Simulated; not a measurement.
Input:

Input:
```yaml
crystal:
  lattice:
    - [4.3586392732, 0.0, 0.0]
    - [-2.1793196366, 3.7746923365, 0.0]
    - [0.0, 0.0, 5.6000300839]
  atoms:
    - { symbol: Sn, position: [0.6666666667, 0.3333333333, 0.75] }
    - { symbol: Sn, position: [0.3333333333, 0.6666666667, 0.25] }
    - { symbol: Au, position: [0.0, 0.0, 0.5] }
    - { symbol: Au, position: [0.0, 0.0, 0.0] }
kpoints:
  mp_grid: { grid: [11, 11, 8] }
  band_path:
    path:
      - [[0.0, 0.0, 0.0], [0.5, 0.0, 0.0], [0.3333333333, 0.3333333333, 0.0], [0.0, 0.0, 0.0], [0.0, 0.0, 0.5], [0.5, 0.0, 0.5], [0.3333333333, 0.3333333333, 0.5], [0.0, 0.0, 0.5]]  # Γ-M-K-Γ-A-L-H-A
      - [[0.5, 0.0, 0.5], [0.5, 0.0, 0.0]]  # L-M
      - [[0.3333333333, 0.3333333333, 0.5], [0.3333333333, 0.3333333333, 0.0]]  # H-K
    npoints: 12
hamiltonian:
  xc: r2scan
  pseudopotentials: { kind: paw }
scf:
  n_extra_bands: 8
  convergence: { dr2_threshold: 0.0000000001 }
  occupations: { method: gaussian, width: 0.1 }
checkpoint: { write: metal.run }
output:
  forces: true
  stress: true
  eigenvalues: true
  cutoff_correction: 700 eV
  dos:
    e_range: [-15.0, 12.0]
    de: 0.05
    nscf_kmesh: { grid: [17, 17, 11] }
    projected: { site_lists: { cell: [Au, Sn] } }
```

Output (shortened):

```
Pseudopotential: Sn, paw, valence charge 14
Pseudopotential: Au, paw, valence charge 19
Functional definition: r2SCAN
Crystal: 4 atoms, lattice volume = 92.135 Å³
Basis set: ecut = 500 eV, 2331 PW (Γ), exchange–correlation on 128×128×180 points (64 copies of the dense FFT grid, shifted against one another)
Bands: 41, of which v1, the nominal top of the filled ones, is band 33 counted from 1 (32 counted from 0)
Symmetry: 24 space group operations
Space group: P63/mmc (ITA 194), of the structure as read, at distance tolerance 4.5e-5 Å
k-points: 80 of 968
SCF iter   1: F=—  HF=-38404.809805 eV  |F-HF|=—  |Δ(HF+E_count)|=         —  Δρ=8.83e-3  dr2=9.02e-2  dr2_τ=2.10e-2  ethr=1.77e-3  ⟨swp⟩=7.2  Hψ=13719  notcnv=0  defer=46
preconditioner: auto → LDOS
SCF iter   2: F=—  HF=-38404.828169 eV  |F-HF|=—  |Δ(HF+E_count)|=   1.84e-2  Δρ=8.01e-3  dr2=5.63e-2  dr2_τ=1.12e-2  ethr=1.37e-4  ⟨swp⟩=2.0  Hψ=6787  notcnv=0  defer=233
SCF iter   3: F=—  HF=-38404.813827 eV  |F-HF|=—  |Δ(HF+E_count)|=   1.43e-2  Δρ=7.78e-4  dr2=9.09e-4  dr2_τ=3.81e-5  ethr=8.53e-5  ⟨swp⟩=2.2  Hψ=5735  notcnv=0  defer=233
SCF iter   4: F=—  HF=-38404.813853 eV  |F-HF|=—  |Δ(HF+E_count)|=   2.62e-5  Δρ=1.21e-4  dr2=8.41e-6  dr2_τ=5.29e-7  ethr=1.38e-6  ⟨swp⟩=2.0  Hψ=4220  notcnv=0  defer=233
SCF iter   5: F=—  HF=-38404.813859 eV  |F-HF|=—  |Δ(HF+E_count)|=   6.46e-6  Δρ=2.33e-5  dr2=4.72e-7  dr2_τ=3.00e-8  ethr=1.27e-8  ⟨swp⟩=2.0  Hψ=4464  notcnv=0  defer=233
SCF iter   6: F=—  HF=-38404.813857 eV  |F-HF|=—  |Δ(HF+E_count)|=   2.59e-6  Δρ=4.69e-6  dr2=1.59e-8  dr2_τ=1.39e-9  ethr=7.15e-10  ⟨swp⟩=2.8  Hψ=5489  notcnv=0  defer=233
SCF iter   7: F=—  HF=-38404.813857 eV  |F-HF|=—  |Δ(HF+E_count)|=   2.50e-8  Δρ=8.32e-7  dr2=5.25e-10  dr2_τ=3.35e-11  ethr=2.41e-11  ⟨swp⟩=2.0  Hψ=5045  notcnv=0  defer=233
SCF iter   8: F=-38404.813857 eV  HF=-38404.813857 eV  |F-HF|=2.18e-11  |Δ(HF+E_count)|=  7.79e-10  Δρ=1.92e-7  dr2=3.38e-11  dr2_τ=1.14e-12  ethr=1.00e-12  ⟨swp⟩=10.5  Hψ=15154  notcnv=0
SCF 1 converged in 8 iterations: F = -38404.813857 eV  dr2 = 3.38e-11
NSCF: frozen V_eff on 111 k-points
NSCF: frozen V_eff on 198 k-points
SCF converged after 8 iterations
Free energy (F): -38404.813857 eV
Harris-Foulkes:  -38404.813857 eV  (|F-HF|=2.18e-11)
Internal energy: -38404.805097 eV  (E = F + TS)
E sigma→0 (E₀):  -38404.809477 eV
Entropy (-TS):   -0.008759 eV (-2.190 meV/atom)
Estimated correction to a cutoff of 700 eV: -0.003984 eV
Fermi energy:    13.944725 eV
--- Per-component energies (eV) ---
  E_band       = -828.399773
  E_kinetic    = 1582.323396
  E_local      = -6398.451555  (includes V_loc(G=0)·N_el)
  E_nonlocal   = 82.118649
  E_hartree    = 3076.076834
  E_xc         = -1186.291414
  E_vxc        = -825.117782  (∫ρ·V_xc dr)
  E_paw        = -27780.124490  (= ΣΔE_a)
  E_vpaw       = -1477.574026  (= ΣTr[D̂ρ^β])
  E_aug_tail   = 0.001459  (compensation charges beyond the density's cutoff)
  E_vtau       = 56.145972  (kinetic-family band-sum trace: ∫τ·v_τ [+ j·A + Jᵃ·Aᵃ] dr)
  E_ewald      = -7781.575971
  E_core_change = 1.117992  (= ΣΔE_core)
  E_smearing   = -0.008759  (= −TS)
  E_closure    =  0.000000  (closes the sum)
  Σ components = -38404.813857   (vs F -38404.813857, Δ=0.00e0)
  [band-id]    e_kinetic+e_local+e_nonlocal+2·e_hartree+e_vxc+e_vpaw+e_augmentation_tail+e_vtau = -828.400217   (vs E_band -828.399773, Δ=-4.44e-4)
--- Forces (eV/Å), atoms counted from 1 ---
  atom   1  Sn     0.00000000     0.00000000     0.00000000
  atom   2  Sn     0.00000000     0.00000000     0.00000000
  atom   3  Au     0.00000000     0.00000000     0.00000000
  atom   4  Au     0.00000000     0.00000000     0.00000000
  max |Σ_I F_I| component: 1.39e-17 eV/Å
--- Stress (GPa, compression-positive) ---
       -0.001854       0.000000       0.000000
        0.000000      -0.001854       0.000000
        0.000000       0.000000       0.004045
  P = ⅓ Tr σ = 0.0001 GPa (0.001 kbar)
--- Band table (eV; the first three rows and the last of 80) ---
  k-point 0: bands = ["-94.5638", "-94.5567", "-45.5059", "-45.3987", "-45.3987", "-45.3826", "-45.3826", "-45.3287", "-8.4819", "-8.4819", "-8.4609", "-8.4609", "-8.4545", "-8.4545", "-8.4440", "-8.4295", "-8.4205", "-8.4205", "2.6903", "7.0810", "7.3077", …
  k-point 1: bands = ["-94.5636", "-94.5570", "-45.4993", "-45.3981", "-45.3981", "-45.3832", "-45.3832", "-45.3355", "-8.4811", "-8.4811", "-8.4616", "-8.4616", "-8.4532", "-8.4532", "-8.4434", "-8.4299", "-8.4219", "-8.4219", "2.7781", "6.4644", "7.1793", …
  k-point 2: bands = ["-94.5628", "-94.5578", "-45.4802", "-45.3963", "-45.3963", "-45.3849", "-45.3849", "-45.3549", "-8.4787", "-8.4787", "-8.4638", "-8.4638", "-8.4497", "-8.4497", "-8.4416", "-8.4313", "-8.4257", "-8.4257", "3.0383", "5.5624", "7.4647", …
  k-point 79: bands = ["-94.5603", "-94.5603", "-45.4177", "-45.4177", "-45.3912", "-45.3912", "-45.3910", "-45.3910", "-8.4637", "-8.4637", "-8.4565", "-8.4565", "-8.4520", "-8.4520", "-8.4469", "-8.4469", "-8.4177", "-8.4177", "5.5572", "5.5572", "7.9917", …
```

Cost: roughly 2.0 core-minutes on shared cores.

Space group P6_3/mmc (NiAs type). The first step of the workflow began from a Materials Project structure, measured or hypothetical; the Crystallography Open Database files this formula in space group No. 194, but the cells were not matched. Its standing as an ambient phase is unchecked. The cell was relaxed with r²SCAN under the symmetry of its start; whether a distortion lowers the energy is not shown. Spin–orbit coupling is left out wherever it is not named.

Potentials: the later of the program's two PAW sets.

The program is a plane-wave DFT code.
